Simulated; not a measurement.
**Direct-conversion detector crystals for hard X-rays**

Screening note. A room-temperature photon detector needs heavy atoms to stop the photon, a gap wide enough for low dark current and narrow enough for many carriers.

The reference row is CdTe. Photon energy 140 keV. Assumed: pair-creation energy 2.8 E_g + 0.6 eV (Klein's empirical rule), Fano factor 0.1, photoelectric stopping ∝ Z⁴ per atom, which holds roughly here since the photon lies above the K edge of every element up to Bi. The spin–orbit shift found at the semilocal level is added to the hybrid gap.

Where the numbers come from: HSE06 gap: HSE06 on the r²SCAN cell, no spin–orbit coupling; spin–orbit shift: r²SCAN, with minus without spin–orbit coupling; Z_eff: fourth root of the mean Z⁴ of the formula; volume per atom: r²SCAN, relaxed cell.

The figures follow from the printed values by these rules: gap = HSE06 + shift; w = 2.8 E_g + 0.6 eV; pairs = photon energy/w; width = 2.355 √(F w E); stopping per length ∝ Z_eff⁴/V.

| crystal | HSE06 gap (eV) | spin–orbit shift (eV) | Z_eff | V (Å³/atom) | gap estimate (eV) | pair energy (eV) | pairs | Fano-limited width (eV) | stopping (relative) |
|---|---|---|---|---|---|---|---|---|---|
| InOF (Fddd, oF48) | 3.11 | 0.00 | 37.2 | 12.62 | 3.110 | 9.308 | 15000 | 850 | 0.85 |
| Rb2PtCl6 (Fm-3m, cF36) | 3.26 | −0.15 | 46.3 | 27.67 | 3.110 | 9.308 | 15000 | 850 | 0.93 |
| CdTe (zinc blende), reference | 1.51 | −0.26 | 50.1 | 35.25 | 1.250 | 4.100 | 34100 | 564 | 1.00 |
| Au2S (Pn-3m, cP6) | 2.90 | −0.44 | 71.4 | 24.51 | 2.460 | 7.488 | 18700 | 762 | 5.9 |

Runs started from generated or typed cells of the structure named: CdTe. Whether these are the forms stable at ambient conditions was not checked: InOF (Fddd, oF48); Rb2PtCl6 (Fm-3m, cF36); Au2S (Pn-3m, cP6). Spin–orbit coupling is left out unless named.

Worked for InOF (Fddd, oF48):

1. E_g = 3.11 + (0.00) = 3.110 eV
2. w = 2.8 × 3.110 + 0.6 = 9.308 eV
3. pairs: 140000/9.308 = 15000
4. Fano-limited width: 2.355 × √(0.1 × 9.308 × 140000) = 850 eV
5. relative stopping: (37.2/50.1)⁴ × 35.25/12.62 = 0.85

In order of relative stopping, highest first: Au2S (Pn-3m, cP6) (5.9 ± 1.2), CdTe (1.00 ± 0.20) ≈ Rb2PtCl6 (Fm-3m, cF36) (0.93 ± 0.19) ≈ InOF (Fddd, oF48) (0.85 ± 0.17). The ± follows from allowances picked for this note (volume per atom 1 %, 20 % for the model), carried to first order and added in quadrature, each row's own inputs moving alone; ≈ joins neighbours closer than their two ± added in quadrature. 1 of the 3 others clearly beat the reference on this figure.

Wanted are high relative stopping and low pair energy; no other row betters these on both counts: CdTe (1.00, 4.100); Au2S (Pn-3m, cP6) (5.9, 7.488). The reference is on the front.

Only gap estimates over 1.2 eV were drawn, for low dark current. Only the photoelectric part is compared; Compton scattering adds to the stopping, most in the lighter rows, and below a K edge the order can change altogether. Trapping and ion migration, which decide whether charge is collected, are not computed. Where several phases of a formula are at hand, those over 0.1 eV/atom above the lowest were not drawn (by r²SCAN where it compared them, else by the largest value; a layered or molecular lowest phase counts only with a dispersion term); other phases could lie lower still. The rows are a sample and no shortlist: familiar crystals first, some related and some not, whatever their agreement with measurement; tables with many equal figures were not kept. Limits of the draw: gap of 1.2 to 4 eV, Z_eff over 30, shift under 0.8 eV; no phases known only at other temperatures or pressures; no unfamiliar magnets, and cubic perovskites only if shown or known to be stable. As a rule kept out of such tables: 4f compounds, open-shell compounds run without a Hubbard term, cells found unstable in the tests at hand, cells close to a higher symmetry, and runs set to a pressure or over 12 % in volume from the crystal's fullest run.
